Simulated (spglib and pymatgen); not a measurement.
# ZrSiTe: a form to analyse

Space group P4/nmm, origin choice 1 (No. 129); a = b = 3.6912 Å, c = 10.1454 Å, α = β = γ = 90.00°

```json
[
 {"atom": "Zr", "site": "2c", "symmetry": "4mm", "x": "0.0000", "y": "0.5000", "z": "0.2899"},
 {"atom": "Si", "site": "2b", "symmetry": "-4m2", "x": "0.5000", "y": "0.5000", "z": "0.5000"},
 {"atom": "Te", "site": "2c", "symmetry": "4mm", "x": "0.5000", "y": "0.0000", "z": "0.1556"}
]
```

**Question.** Which lines does a powder of this crystal give with Ag Kα radiation (λ = 0.560885 Å)?

**Answer.** Simulated powder pattern, Ag Kα, λ = 0.560885 Å (kinematic, ideal powder, no thermal factors, no anomalous dispersion; the 30 strongest lines at most, above 1 %, up to 2θ = 30°):

| 2θ (°) | d (Å) | I/Imax (%) | hkl |
|---|---|---|---|
| 6.34 | 5.073 | 33 | (002) |
| 9.51 | 3.382 | 10 | (003) |
| 10.78 | 2.985 | 100 | (102) |
| 12.34 | 2.610 | 49 | (110) |
| 12.74 | 2.528 | 14 | (111) |
| 12.92 | 2.494 | 22 | (103) |
| 13.88 | 2.321 | 50 | (112) |
| 15.42 | 2.090 | 42 | (104) |
| 15.89 | 2.029 | 3.2 | (005) |
| 17.48 | 1.846 | 33 | (200) |
| 17.74 | 1.819 | 4.7 | (114) |
| 18.15 | 1.778 | 22 | (105) |
| 18.61 | 1.734 | 9.1 | (202) |
| 19.09 | 1.691 | 3.9 | (006) |
| 19.94 | 1.620 | 5.5 | (203) |
| 20.58 | 1.570 | 35 | (212) |
| 21.79 | 1.483 | 10 | (213) |
| 22.31 | 1.449 | 3.8 | (007) |
| 23.39 | 1.384 | 25 | (214) |
| 23.71 | 1.365 | 4.0 | (205) |
| 24.82 | 1.305 | 12 | (220) |
| 25.30 | 1.281 | 17 | (215) |
| 25.57 | 1.267 | 18 | (117) |
| 25.64 | 1.264 | 3.4 | (222) |
| 26.00 | 1.247 | 6.1 | (206) |
| 27.13 | 1.196 | 7.4 | (302) |
| 27.80 | 1.167 | 9.5 | (310) |
| 28.49 | 1.140 | 7.0 | (207) |
| 28.55 | 1.138 | 12 | (312) |
| 29.35 | 1.107 | 6.1 | (304) |

Coordinates from mp-19917 of the Materials Project (computed, not measured). By spglib and pymatgen, symprec 0.01 Å.
